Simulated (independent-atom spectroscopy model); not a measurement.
# BaLa₃Ni₂O₈: electron backscattering and penetration

Material: BaLa₃Ni₂O₈, density 6.79 g/cm³ (from a DFT-relaxed cell). Monte Carlo simulation with 6000 electron tracks, free-atom Dirac elastic cross sections and the Joy-Luo stopping power; no straggling, secondaries or channelling.

Input settings:

```yaml
task: "sem"
elements: ["Ba", "La", "Ni", "O"]
counts: [1, 3, 2, 8]
density: 6.79   # g/cm^3
beam_energy: [5, 10, 50]   # keV
tilt: 45   # deg
```

Beam tilt 45° from the normal.

```
beam (keV)  backscatter coefficient  mean exit energy / beam energy  depth holding 99 % of tracks (nm)  median deposition depth (nm)  radius holding 90 % of exits (nm)
         5                     0.43                            0.73                                140                            39                                 85
        10                     0.44                            0.75                                420                           120                                250
        50                     0.47                            0.77                               5900                          1600                               3400
```

Run: 2.2 s of CPU time on 1 thread of Intel(R) Xeon(R) Processor @ 2.60GHz (shared host), peak memory 0.87 GiB.
